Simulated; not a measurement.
AlB2:
```cif
data_AlB2
_chemical_formula_sum 'Al1 B2'
_space_group_name_H-M_alt 'P6/mmm'
_space_group_IT_number 191
_space_group_name_Hall '-P 6 2'
_cell_length_a 2.97448
_cell_length_b 2.97448
_cell_length_c 3.22862
_cell_angle_alpha 90.000
_cell_angle_beta 90.000
_cell_angle_gamma 120.000
loop_
_atom_site_label
_atom_site_type_symbol
_atom_site_symmetry_multiplicity
_atom_site_Wyckoff_symbol
_atom_site_fract_x
_atom_site_fract_y
_atom_site_fract_z
_atom_site_occupancy
Al1 Al 1 a 0.00000 0.00000 0.00000 1
B1 B 2 d 0.33333 0.66667 0.50000 1
```

Relaxed with the unnamed program at the LDA level (PAW). Indices refer to the conventional cell of P6/mmm, a = b = 2.974 Å, c = 3.229 Å, α = β = 90.00°, γ = 120.00°.

Question: Simulate the powder diffraction pattern (Cu Kα, λ = 1.54184 Å; lines above 1 %) up to 2θ = 90°.

Answer: Simulated powder pattern, Cu Kα, λ = 1.54184 Å (kinematic, ideal powder, no thermal factors, no anomalous dispersion; the 30 strongest lines at most, above 1 %, up to 2θ = 90°):

```tsv
2θ (°)	d (Å)	I/Imax (%)	hkl
27.63	3.229	5.0	(0001)
34.83	2.576	32	(1 0 -1 0)
45.02	2.014	100	(1 0 -1 1)
57.05	1.614	11	(0002)
62.44	1.487	26	(1 1 -2 0)
68.61	1.368	9.7	(1 0 -1 2)
69.60	1.351	4.2	(1 1 -2 1)
73.53	1.288	3.9	(2 0 -2 0)
80.24	1.196	17	(2 0 -2 1)
89.63	1.094	19	(1 1 -2 2)
```

The cell was relaxed with LDA under the symmetry of its start; of distortions, only those at the zone centre were tested.

Potentials: the later of the program's two PAW sets.
